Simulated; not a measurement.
The relaxed structure here is a generated cell of TiB2: the first start was made by a random draw of sites in a space group, and the end was not matched to a known phase here, so it may be hypothetical. Known forms of TiB2 include space group No. 191.

A relaxed structure of TiB$_{2}$. Space group P4/mmm (No. 123). Level of theory: r2SCAN (plane waves to 500 eV, PAW, scalar-relativistic).

```cif
data_B6Ti3
_chemical_formula_sum 'B6 Ti3'
_space_group_name_H-M_alt 'P 1'
_space_group_IT_number 1
_cell_length_a 3.85254
_cell_length_b 3.85254
_cell_length_c 8.41896
_cell_angle_alpha 90.000
_cell_angle_beta 90.000
_cell_angle_gamma 90.000
loop_
_space_group_symop_operation_xyz
  'x, y, z'
loop_
_atom_site_label
_atom_site_type_symbol
_atom_site_fract_x
_atom_site_fract_y
_atom_site_fract_z
_atom_site_occupancy
B1 B 0.00000 0.00000 0.00000 1
B2 B 0.28504 0.28504 0.00000 1
B3 B 0.71496 0.71496 0.00000 1
B4 B 0.71496 0.28504 0.00000 1
B5 B 0.28504 0.71496 0.00000 1
B6 B 0.00000 0.00000 0.50000 1
Ti1 Ti 0.00000 0.00000 0.24889 1
Ti2 Ti 0.00000 0.00000 0.75111 1
Ti3 Ti 0.50000 0.50000 0.50000 1
```

| Property | Result |
|---|---|
| Volume per atom | 13.88 Å³ |
| Band gap | no gap (metallic) |
| Density of states at the Fermi level | about 0.92 states/eV/atom (0.05 eV Fermi–Dirac broadening, 12×12×6 k-mesh) |
| Shortest distances | B–B 1.55 Å; B–Ti 2.10 Å; Ti–Ti 3.45 Å |
| k-mesh | 12×12×6 |

Band energies at high-symmetry points (eV from the Fermi level; labels of this space group; no spin-orbit coupling), from −5 eV up to 0.9 eV:

| point | energies |
|---|---|
| Γ | -1.55 -1.54 -1.44 -1.44 -1.37 -0.45 -0.01 -0.01 0.03 0.03 0.13 0.62 0.80 0.80 |
| X | -4.85 -4.55 -3.72 -3.48 -2.67 -1.31 -1.24 -0.64 0.06 0.23 0.25 0.33 0.60 0.67 |
| M | -3.82 -2.22 -2.17 -2.17 -1.42 -1.42 -0.70 -0.53 -0.53 0.24 0.24 0.27 |
| Z | -2.31 -1.79 -1.44 -1.44 -0.71 -0.61 -0.58 -0.58 0.52 0.54 0.54 0.64 |
| R | -4.59 -4.03 -3.81 -3.42 -2.68 -1.90 -1.44 -0.49 0.10 0.19 0.42 0.46 0.53 0.85 |
| A | -3.00 -2.38 -2.21 -2.21 -1.28 -1.28 -0.84 -0.69 -0.69 -0.12 0.32 0.32 |

No spin polarisation in the result. A magnetic state may lie lower.

The run could not lose the symmetry of its start, so the end can be a saddle point.
